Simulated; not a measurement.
# Data sheet: Co₃O₄ (DFT)

Co3O4:
```
Co3O4
1.0
    0.00000     4.01999     4.01999
    4.01999     0.00000     4.01999
    4.01999     4.01999     0.00000
Co O
6 8
Direct
  0.87500   0.37500   0.37500
  0.37500   0.87500   0.37500
  0.37500   0.37500   0.87500
  0.75000   0.75000   0.75000
  0.00000   0.00000   0.00000
  0.37500   0.37500   0.37500
  0.61167   0.61167   0.61167
  0.13833   0.13833   0.13833
  0.13833   0.13833   0.58502
  0.61167   0.61167   0.16498
  0.61167   0.16498   0.61167
  0.13833   0.58502   0.13833
  0.16498   0.61167   0.61167
  0.58502   0.13833   0.13833
```
The run is spin-polarised; directions of the spins, atom by atom: 0 0 0 ↓ ↑ 0 0 0 0 0 0 0 0 0.

Space group Fd-3m (No. 227); conventional cell a = 8.0400 Å, b = 8.0400 Å, c = 8.0400 Å, α = 90.00°, β = 90.00°, γ = 90.00°.

Method: the unnamed program at the r²SCAN level (PAW). The cell and atoms are relaxed at this level. Other levels are named where they apply.

### Cell and energy

```json
{
  "volume_per_atom": "9.28 Å³",
  "density": "6.15 g/cm³",
  "Formation energy from the elements (no fitted shifts)": "-1.34 eV/atom"
}
```

### Electronic structure

```json
{
 "band_gap": "1.09 eV (direct)",
 "valence_band_maximum": "at X",
 "conduction_band_minimum": "at X (3 equivalent valleys)"
}
```

### Magnetism

```json
{
  "magnetic_order": "antiferromagnetic",
  "net_moment": "0.00 μB per atom"
}
```

The workflow started from a Materials Project entry (that database holds measured and hypothetical structures alike); the Crystallography Open Database files this formula in space group No. 227, but the cells were not matched. Whether it is the stable phase at ambient conditions was not checked. Symmetry was held in the r²SCAN relaxation, as lowered by the spin order; whether a distortion lowers the energy is not shown. The final state is antiferromagnetic, chosen from 2 collinear starts compared on coarse meshes (ties went to the first, and starts can fall back to one state), not a proven ground state. Other orbital occupations within this spin state were not tried. No Hubbard U is applied. Point labels and valley counts follow the cell and symmetry of the run, lower than the named group. The references are the lowest solids computed at this level, not always the standard phases (solids in place of the gases).

Potentials: the earlier of the program's two PAW sets. The files were generated under PBE; for other functionals the program regenerates the frozen cores, and for LDA and PBEsol the local potential too.
